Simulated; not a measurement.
LiBeSb:
```cif
data_Be2Li2Sb2
_chemical_formula_sum 'Li2 Be2 Sb2'
_space_group_name_H-M_alt 'P 1'
_space_group_IT_number 1
_cell_length_a 4.16137
_cell_length_b 4.16137
_cell_length_c 6.77125
_cell_angle_alpha 90.000
_cell_angle_beta 90.000
_cell_angle_gamma 120.000
loop_
_space_group_symop_operation_xyz
  'x, y, z'
loop_
_atom_site_label
_atom_site_type_symbol
_atom_site_fract_x
_atom_site_fract_y
_atom_site_fract_z
_atom_site_occupancy
Li1 Li 0.00000 0.00000 0.65457 1
Li2 Li 0.00000 0.00000 0.15457 1
Be1 Be 0.66667 0.33333 0.50600 1
Be2 Be 0.33333 0.66667 0.00600 1
Sb1 Sb 0.66667 0.33333 0.88944 1
Sb2 Sb 0.33333 0.66667 0.38944 1
```

Relaxed with r²SCAN.

**Question.** Decompose the optical modes at the zone centre into irreducible representations, and say which are infrared and Raman allowed.

**Answer.** Point group 6mm: Γ_opt = 2A1 + 3B1 + 2E1 + 3E2. Infrared: A1, E1. Raman: A1, E1, E2.

**Question.** Assign frequencies (DFPT, r²SCAN in a plane-wave PAW code; without the LO–TO term).

**Answer.** E2 96, B1 152, A1 221, E2 254, E1 274, B1 297, A1 375, B1 427, E2 442, E1 457 cm⁻¹.

Subscripts of B labels follow the axes of the standard setting.

Space group P6_3mc. The workflow started from a Materials Project entry (that database holds measured and hypothetical structures alike); the Crystallography Open Database files this formula in space group No. 186, but the cells were not matched. Its standing as an ambient phase is unchecked. The cell was relaxed with r²SCAN under the symmetry of its start; of distortions, only those at the zone centre were tested. Scalar-relativistic: spin–orbit coupling is off unless named, which matters more the heavier the elements.

Potentials: the later of the program's two PAW sets.
